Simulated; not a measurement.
Co8RuS8 in space group Fm-3m (No. 225; Co on 32f, Ru on 4b, S on 8c, S on 24e), plane-wave PAW r²SCAN, all energies at zero smearing, with the estimated change up to a 700 eV cutoff added, with one set of potentials and settings (totals compare only within such a set). Cell of 17 atoms (8 Co, 1 Ru, 8 S): -54197.557 eV.

```tsv
element	reference phase	E (eV/atom)
Co	Fm-3m, 1 atoms in the cell, spin-polarised	-5131.5584
Ru	P6_3/mmc, 2 atoms in the cell	-5890.7039
S	P2/c, 32 atoms in the cell	-905.8156
```

Formation energy per atom, worked out: (-54197.557 − 8×(-5131.5584) − 1×(-5890.7039) − 8×(-905.8156))/17 = -0.462 eV/atom (-45 kJ per mol of atoms), at 0 K, without zero-point energy or fitted corrections.

The workflow started from a Materials Project entry (that database holds measured and hypothetical structures alike); the Crystallography Open Database copy checked does not list it. Its standing as an ambient phase is unchecked. The r²SCAN relaxation kept the symmetry of its start; whether a distortion lowers the energy is not shown. No spin polarisation was allowed. The references are the lowest solids computed at this level, not always the standard phases.

Potentials: the later of the program's two PAW sets.
